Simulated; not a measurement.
KMgF₃ (cubic perovskite, Pm-3m) at seven volumes, r²SCAN (plane waves, PAW), scaled uniformly. One row is withheld.

```json
[
 {"V (Å³/atom)": "11.506", "P (GPa)": "9.07"},
 {"V (Å³/atom)": "11.885", "P (GPa)": "?"},
 {"V (Å³/atom)": "12.265", "P (GPa)": "2.54"},
 {"V (Å³/atom)": "12.644", "P (GPa)": "0.00"},
 {"V (Å³/atom)": "13.023", "P (GPa)": "-2.15"},
 {"V (Å³/atom)": "13.403", "P (GPa)": "-3.98"},
 {"V (Å³/atom)": "13.782", "P (GPa)": "-5.54"}
]
```

Q: Fit the shown pressures and predict the withheld one.

A: Third-order Birch–Murnaghan: P = (3/2)B₀(x^(7/2) − x^(5/2))[1 + (3/4)(B′ − 4)(x − 1)] with x = (V₀/V)^(2/3). Least squares on the six rows gives V₀ = 12.644 Å³/atom, B₀ = 77.85 GPa, B′ = 4.46. At V = 11.885, x = 1.0421 and P = 5.53 GPa. The run itself gave 5.53 GPa.

The cell was relaxed with r²SCAN under the symmetry of its start.

Potentials: the earlier of the program's two PAW sets. The files were generated under PBE; for other functionals the program regenerates the frozen cores, and for LDA and PBEsol the local potential too.
